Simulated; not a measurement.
Mo$_{2}$N in space group R-3m (No. 166; Mo on 6c, N on 3a) at seven volumes, plane-wave PAW PBEsol, shape and atoms relaxed at each. One row is withheld.

| V (Å³/atom) | P (GPa) |
|---|---|
| 10.687 | 38.31 |
| 11.039 | 23.43 |
| 11.392 | 10.77 |
| 11.744 | -0.01 |
| 12.096 | -9.13 |
| 12.449 | -16.89 |
| 12.801 | ? |

**Question.** Fit the shown pressures and predict the withheld one.

**Answer.** P = (3/2)B₀(x^(7/2) − x^(5/2))[1 + (3/4)(B′ − 4)(x − 1)] with x = (V₀/V)^(2/3). Least squares on the six rows gives V₀ = 11.745 Å³/atom, B₀ = 330 GPa, B′ = 4.40. At V = 12.801, x = 0.9442 and P = -23.52 GPa. The run itself gave -23.44 GPa.

The workflow started from a Materials Project entry (that database holds measured and hypothetical structures alike); the Crystallography Open Database copy checked does not list it. COD files the formula under space group No. 141, so this cell is another polymorph or a model. Its standing as an ambient phase is unchecked. The PBEsol relaxation kept the symmetry of its start; of distortions, only those at the zone centre were tested. No spin polarisation was allowed.

Potentials: the earlier of the program's two PAW sets. The files were generated under PBE; for other functionals the program regenerates the frozen cores, and for LDA and PBEsol the local potential too.
